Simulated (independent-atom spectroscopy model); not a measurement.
**X-ray reflectivity of BaTiO₃ / Si**

Model calculation of the specular X-ray reflectivity by Parratt recursion with Névot-Croce roughness and Henke factors; no beam divergence or background; θ is the grazing angle of incidence, not 2θ. Photon energy 8047.8 eV; layers from the top.

| layer | density (g/cm³) | thickness (nm) | roughness of its top (nm) |
| --- | --- | --- | --- |
| BaTiO₃ | 5.24 | 2.12 | 0.58 |
| Si | 2.33 | substrate | 0.33 |

```tsv
θ (°)	log₁₀ R
0.1	-0.03
0.15	-0.05
0.2	-0.09
0.25	-0.78
0.3	-1.21
0.35	-1.47
0.4	-1.68
0.45	-1.84
0.5	-1.99
0.55	-2.12
0.6	-2.24
0.65	-2.35
0.7	-2.46
0.75	-2.56
0.8	-2.67
0.85	-2.77
0.9	-2.87
0.95	-2.97
1	-3.07
1.05	-3.17
1.1	-3.28
1.15	-3.38
1.2	-3.49
1.25	-3.60
1.3	-3.72
1.35	-3.84
1.4	-3.96
1.45	-4.09
1.5	-4.22
1.55	-4.36
1.6	-4.51
1.65	-4.66
1.7	-4.83
1.75	-5.01
1.8	-5.20
1.85	-5.41
1.9	-5.65
1.95	-5.91
2	-6.21
2.05	-6.50
2.1	-6.70
2.15	-6.70
2.2	-6.56
2.25	-6.43
2.3	-6.32
2.35	-6.24
2.4	-6.18
2.45	-6.15
2.5	-6.13
2.55	-6.13
2.6	-6.13
2.65	-6.15
2.7	-6.17
2.75	-6.20
2.8	-6.24
2.85	-6.28
2.9	-6.33
2.95	-6.38
3	-6.44
3.05	-6.50
```

The reflectivity stays below one half from 0.25° on. Away from its ends the grid shows 1 minimum deeper than 0.02 in log₁₀ R, and log₁₀ R is -6.5 at 3.05°.
